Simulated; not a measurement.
The start is a relaxed NiSb cell with every coordinate shifted by Gaussian noise of σ = 0.3 Å. A full variable-cell relaxation at zero pressure is run with PBEsol (plane waves to 420 eV, PAW, scalar-relativistic). First-step values are on the input's coarse k-mesh.

Input (later rounds restart from its end on a renewed k-mesh):
Input:
```yaml
crystal:
  lattice:
    - [3.9170678218, 0, 0]
    - [-1.9585339109, 3.392280242, 0]
    - [0, 0, 5.0688595712]
  atoms:
    - { symbol: Ni, position: [-0.110248796, 0.0187366476, -0.0489770419] }
    - { symbol: Ni, position: [0.0042444382, -0.0082750945, 0.5198434781] }
    - { symbol: Sb, position: [0.2522626761, 0.6288683303, 0.149800415] }
    - { symbol: Sb, position: [0.775967908, 0.385871093, 0.8098858878] }
basis: { ecutwfc: 420, ecutrho_ratio: 4, xc_grid: 2, fft_grid_basis: typed }
kpoints: { mp_grid: { grid: [10, 10, 7] } }
hamiltonian:
  xc: pbesol
  dispersion: none
  pseudopotentials: { kind: paw }
scf: { occupations: { method: fermi_dirac, width: 0.05 } }
relax: { f_tol: 0.01, max_steps: 100, cell: { stress_tol: 0.02 } }
output: { forces: true, stress: true }
```

- Relative to the parent: It relaxes back to the parent, P6₃/mmc (No. 194)
- Shortest distances (start → end): The closest pairs of elements (up to four, under 3.6 Å), start → end: Ni–Sb 1.85 → 2.59 Å; Ni–Ni 2.24 → 2.53 Å; Sb–Sb 2.36 → 3.40 Å
- Band gap at the end: zero (metallic)
- Optimiser moves: 9

Final values are on a 14×14×9 k-mesh of the relaxed cell. The start holds a very short contact (Ni–Sb 1.85 Å). No spin polarisation in the result. The parent cell, relaxed from a start with moments on Ni, also ended non-magnetic, at the same energy.
